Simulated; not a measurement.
The relaxed structure here is a generated cell of WSe2: the first start was made by a random draw of sites in a space group, and the end was not matched to a known phase here, so it may be hypothetical. Known forms of WSe2 include space group No. 194.

The end point of a relaxation of WSe2. Space group P4₂/nmc (No. 137). The numbers are results of PBE (plane waves to 420 eV, PAW, scalar-relativistic), not measurements.

Space group P4₂/nmc, origin choice 1 (No. 137); a = b = 4.422 Å, c = 6.290 Å, α = β = γ = 90.00°

```json
[
 {"atom": "Se", "site": "4d", "symmetry": "2mm.", "x": "0.0000", "y": "0.5000", "z": "0.2272"},
 {"atom": "W", "site": "2b", "symmetry": "-4m2", "x": "0.0000", "y": "0.0000", "z": "0.5000"}
]
```

| Property | Value |
|---|---|
| Volume per atom | 20.50 Å³ |
| Density | 9.23 g/cm³ |
| Band gap | zero (metallic) |
| Density of states at the Fermi level | about 0.57 states/eV/atom (0.05 eV Fermi–Dirac broadening, 11×11×8 k-mesh) |
| Magnetic moment | net 0.57 μB/atom, ferromagnetic |
| Shortest distances | Se–W 2.63 Å; Se–Se 3.14 Å |
| k-mesh | 11×11×8 |

Spin state reached: ferromagnetic (net 0.57 μB/atom); other spin orders were not run from this start.

The run could not lose the symmetry of its start, so the end can be a saddle point.
